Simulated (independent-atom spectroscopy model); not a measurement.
Neutron scattering length density of BaSrYNbO₆

Material: BaSrYNbO₆, density 5.519 g/cm³ (from a DFT-relaxed cell). Calculated from tabulated bound coherent scattering lengths (real part) and cross sections, with absorption scaled as 1/v; nuclear scattering only.

Input settings:

```yaml
task: "neutron"
elements: ["Ba", "Sr", "Y", "Nb", "O"]
counts: [1, 1, 1, 1, 6]
density: 5.519   # g/cm^3
wavelength: 1.798   # A
hydrogen: "none present"
```

Wavelength 1.798 Å.

```
Scattering length density                                : 4.08 × 10⁻⁶ Å⁻²
Critical q                                               : 0.0143 Å⁻¹
Absorption coefficient                                   : 0.0318 cm⁻¹
Incoherent coefficient                                   : 0.00240 cm⁻¹
N × coherent cross section (no crystal structure)        : 0.321 cm⁻¹
1/e length, absorption and incoherent                    : 292 mm
X-ray scattering length density at Cu Kα (rₑNΣf₁, Henke) : 41.1 × 10⁻⁶ Å⁻²
```
